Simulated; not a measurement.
**Structure search for Mn2N3**

All numbers below come from DFT PBE, scalar-relativistic, plane waves, PAW. Settings: cutoff 420 eV, Γ-centred meshes spaced at most about 0.3 Å⁻¹, and about 0.25 Å⁻¹ or finer for metals (2π included), Gaussian smearing. Spin is collinear in cells that carry moments; the others ran without spin or lost their moments.

The zero of energy is the elements' standard structures at the same level (N₂ as a molecule); no fitted shifts are applied.

These are static total energies at zero pressure. Only the structures computed here compete, so a lower one can exist. The k mesh leaves some 4 meV/atom of noise in the energy of each metallic cell. The magnetic state reached may not be the lowest.

Invented guesses were relaxed alike, and ends that match in structure, energy and magnetic state were merged. ΔE counts from the first row. Coordination counts N atoms around Mn (those within 1.25 times the shortest such distance or 1.15 times the sum of covalent radii, 1.27 where that leaves under three; the shortest distance is added where it exceeds 1.18 times the sum of covalent radii; a slash parts the counts of unlike sites). The ends were matched against large subsets of the Crystallography Open Database and the Materials Project, so a missing match doesn't prove that a structure is unreported.

```json
{"#": "1", "reached from": "Ni3Se2 type (R32)", "type and space group": "R32 (No. 155)", "atoms": "5", "Å³/atom": "8.9", "coordination": "Mn 6", "ΔE (meV/atom)": "0", "gap on mesh (eV)": "0.00", "moments": "opposed, 1.4 μB", "in databases": "no match"}
{"#": "2", "reached from": "P2Rh3 type (P-4m2)", "type and space group": "P-4m2 (No. 115)", "atoms": "5", "Å³/atom": "8.1", "coordination": "Mn 7", "ΔE (meV/atom)": "8", "gap on mesh (eV)": "0.00", "moments": "parallel, 1.6 μB, with smaller opposite ones on N", "in databases": "no match"}
{"#": "3", "reached from": "Br2Cl3 type (R-3m)", "type and space group": "R-3m (No. 166)", "atoms": "5", "Å³/atom": "17.1", "coordination": "Mn 3", "ΔE (meV/atom)": "68", "gap on mesh (eV)": "0.00", "moments": "none", "in databases": "no match"}
{"#": "4", "reached from": "Tl2F3 type (Pm-3m)", "type and space group": "Pm-3m (No. 221)", "atoms": "5", "Å³/atom": "10.1", "coordination": "Mn 6/12 from 2.6 Å", "ΔE (meV/atom)": "656", "gap on mesh (eV)": "0.00", "moments": "opposed, unequal moments (Mn +2.7, N -0.4 μB)", "in databases": "no match"}
```

The lowest: Space group R32 (No. 155), trigonal, a = 4.619 Å, c = 7.199 Å. Around Mn lie 6 N at 1.91–1.97 Å; around N lie 4 Mn at 1.91–1.97 Å. Its energy over the elements is +0.24 eV/atom. The separate elements lie lower, so it is unstable against them. An observed structure of this formula, if there is one, may be missing.

Space group R32:H (No. 155). a = 4.619 Å, b = 4.619 Å, c = 7.199 Å, α = 90.00°, β = 90.00°, γ = 120.00°
```
atom  site  symmetry       x       y       z
  Mn    6c        3.  0.3333  0.6667  0.3503
   N    9e        .2  0.3333  0.3512  0.1667
```

The second: Space group P-4m2 (No. 115), tetragonal, a = 2.727 Å, c = 5.456 Å. Mn has 7 N at 1.96–2.07 Å; N on a site of symmetry -4m2 has 4 Mn at 1.96 Å; around N on a site of symmetry 2mm lie 5 Mn at 2.01–2.07 Å. Counting N atoms around Mn, the first has Mn 6 and the second has Mn 7. Cells relaxed within their symmetry can be saddle points. Some types were kept out of the candidates beforehand, so the set may lack a known form.
